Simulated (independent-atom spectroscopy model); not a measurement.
Simulated survey. Each area is atoms × Dirac-Hartree-Slater cross section × dipole angular factor (unpolarised light) × TPP-2M mean free path, with flat transmission and tabulated elemental binding energies, so there are no chemical shifts. The TPP-2M gap parameter is set to 0, which shortens the paths if the solid is an insulator. Listed are full shells bound by more than 14 eV, with kinetic energy above 150 eV and area above 1 % of the strongest (a doublet is listed only if both partners pass the cuts on binding and kinetic energy, and then whole if its stronger partner passes 1 %); Auger lines and the 2s levels of N, O and F are left out, and shallow levels are bands in real solids. Conditions: photon energy 1486.7 eV, 45° between source and analyser; density 4.165 g/cm³.

Q: Every element of the compound shows at least one peak. Which elements are present, and in what ratio?

```tsv
binding energy (eV)	relative intensity
37.2	21.7
63.5	1.4
66.3	10.6
162.5	31.1
163.6	15.9
230.9	34.4
512.1	100.0
519.8	51.5
626.7	48.4
1070.8	11.5
```

In this model the signal per atom, relative to the largest, is 1.00 for the peak at 512.1, 0.692 for the peak at 1070.8, 0.258 for the peak at 230.9.

A: NaV₆S₈. Assignments: 37.2 V 3p, 63.5 Na 2s, 66.3 V 3s, 162.5 S 2p3/2, 163.6 S 2p1/2, 230.9 S 2s, 512.1 V 2p3/2, 519.8 V 2p1/2, 626.7 V 2s, 1070.8 Na 1s. Intensity over signal per atom gives V 100.0/1.00 ≈ 100, Na 11.5/0.692 ≈ 17, S 34.4/0.258 ≈ 130, in the ratio 6 : 1 : 8.
